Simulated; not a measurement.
Sn:
```
Sn
1.0
    6.80428     0.00000     0.00000
    0.00000     6.80428     0.00000
    0.00000     0.00000    28.00000
Sn
4
Direct
  0.78987   0.50000   0.51077
  0.21013   0.50000   0.51077
  0.50000   0.78987   0.48923
  0.50000   0.21013   0.48923
```
Free-standing layer in the xy plane with vacuum along z and no interaction between images.

Relaxed with PBE. Special points in fractions of this cell's reciprocal vectors: M (0.500, 0.500, 0.000); Γ (0.000, 0.000, 0.000); X (0.000, 0.500, 0.000).

### Question
List the band energies nearest the Fermi level at these points for plane-wave PAW PBE with spin–orbit coupling.

### Answer
In eV from the Fermi level; about four levels below and three above (degenerate sets whole), none deeper than 8.9 eV; points with the same levels are listed once.

```csv
k,below,above
M,-0.11 -0.11 -0.05 -0.05,1.64 1.64 2.74 2.74
Γ,-1.59 -1.59 -0.84 -0.84,0.50 0.50 0.61 0.61
X,-1.33 -1.33 -0.14 -0.14,0.02 0.02 1.16 1.16
```

Space group P-4m2. The layer was typed in or built on a layer type; whether it exists free-standing was not checked. The cell was relaxed with PBE under the symmetry of its start; its stability against distortions is not shown here.

Potentials: the later of the program's two PAW sets.
